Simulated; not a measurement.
Question: SiTe₂ (CdI2 type, P-3m1) is relaxed with plane-wave PAW LDA. What lattice parameters of the conventional cell result?

Answer: a = 3.722 Å, c = 6.547 Å.

Question: Give the free coordinates with the occupied sites.

Answer: In one choice of origin and axes:

```csv
atom,site,symmetry,x,y,z
Si,1a,-3m.,0.0000,0.0000,0.0000
Te,2d,3m.,0.6667,0.3333,0.2478
```

Question: Is it a metal or does it have a gap at this level?

Answer: No gap at this level.

The workflow started from a Materials Project entry (that database holds measured and hypothetical structures alike); the Crystallography Open Database files this formula in space group No. 164, but the cells were not matched. Whether it is the stable phase at ambient conditions was not checked. The LDA relaxation kept the symmetry of its start; whether a distortion lowers the energy is not shown. A crystal of weakly bound layers computed without a dispersion correction: the cell and the soft elastic constants depend strongly on that. Spin–orbit coupling is left out wherever it is not named.

Potentials: the later of the program's two PAW sets.
